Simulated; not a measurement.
AlN (rock salt, Fm-3m) under volume change, plane-wave PAW PBE, scaled uniformly.

| V (Å³/atom) | E − E(relaxed) (meV/atom) | P (GPa) | gap on the k-mesh (eV) |
|---|---|---|---|
| 7.672 | 62.7 | 28.63 | 5.15 |
| 7.925 | [?] | [?] | [?] |
| 8.178 | 6.3 | 8.14 | 4.73 |
| 8.431 | 0.0 | -0.01 | 4.44 |
| 8.684 | [?] | [?] | [?] |
| 8.937 | 21.7 | -13.05 | 3.90 |
| 9.190 | 46.5 | -18.24 | 3.65 |

**Question.** Complete the blanks.

**Answer.** 
- 8.684, E − E(relaxed) (meV/atom): 5.7
- 8.684, P (GPa): -7.02
- 8.684, gap on the k-mesh (eV): 4.16
- 7.925, E − E(relaxed) (meV/atom): 26.4
- 7.925, P (GPa): 17.62
- 7.925, gap on the k-mesh (eV): 5.04

**Question.** What does a third-order Birch–Murnaghan fit give for V₀, B₀ and B′?

**Answer.** V₀ = 8.43 Å³/atom, B₀ = 251 GPa, B′ = 4.0.

**Question.** How does the gap respond to volume on average over all seven points, and what pressure coefficient follows with B₀?

**Answer.** dE_g/d ln V ≈ -8.8 eV, so dE_g/dP = −(dE_g/d ln V)/B₀ ≈ 35 meV/GPa (for the gap sampled on this mesh). This is a straight-line average: the gap changes faster than this around equilibrium, and much more slowly between the two smallest volumes.

This is a known high-pressure phase of the composition, computed here without thermal motion. The cell at 8.431 Å³/atom was relaxed to zero pressure with PBE under the symmetry of its start; its phonons on a q-mesh show no instability.

Potentials: the later of the program's two PAW sets.
